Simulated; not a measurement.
Question: Each is relaxed and computed with DFT-r²SCAN with PAW potentials. Which is the only metal?
A. GaP, wurtzite
B. Tc2P3, C2/m (Pearson symbol mS20)
C. InP, P6_422 (In on 3c, P on 3d)
D. LiPS3, C2/m (Pearson symbol mS20)

Answer: B, Tc2P3, C2/m (Pearson symbol mS20). Tc2P3: metal; LiPS3: gap 2.12 eV (indirect); InP: gap 0.42 eV; GaP: gap 1.74 eV (direct). Typed or built starts, not in the databases checked: InP, P6_422 (In on 3c, P on 3d). Not the usual ambient phase: InP, P6_422 (In on 3c, P on 3d); GaP, wurtzite. Standing as an ambient phase not checked: Tc2P3, C2/m (Pearson symbol mS20); LiPS3, C2/m (Pearson symbol mS20). All cells were relaxed under the symmetry of their starts (and spin orders); stability against distortions was not tested throughout. Rows with no word on spin ran without spin polarisation. Spin–orbit coupling is left out wherever it is not named.

Potentials: the later of the program's two PAW sets.
